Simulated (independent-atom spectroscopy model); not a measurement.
**Sb₂Pd: electron backscattering and penetration**

Material: Sb₂Pd, density 8.628 g/cm³ (from a cell in the Crystallography Open Database). Monte Carlo simulation with 6000 electron tracks, free-atom Dirac elastic cross sections and the Joy-Luo stopping power; no straggling, secondaries or channelling.

Input settings:

```yaml
task: "sem"
elements: ["Sb", "Pd"]
counts: [2, 1]
density: 8.628   # g/cm^3
beam_energy: [5, 7, 15]   # keV
tilt: 70   # deg
```

Beam tilt 70° from the normal.

```tsv
beam (keV)	backscatter coefficient	mean exit energy / beam energy	depth holding 99 % of tracks (nm)	median deposition depth (nm)	radius holding 90 % of exits (nm)
5	0.63	0.81	110	26	66
7	0.63	0.82	190	45	110
15	0.65	0.84	610	150	350
```

Run: 0.65 s of CPU time on 1 thread of Intel(R) Xeon(R) Processor @ 2.60GHz (shared host), peak memory 0.87 GiB.
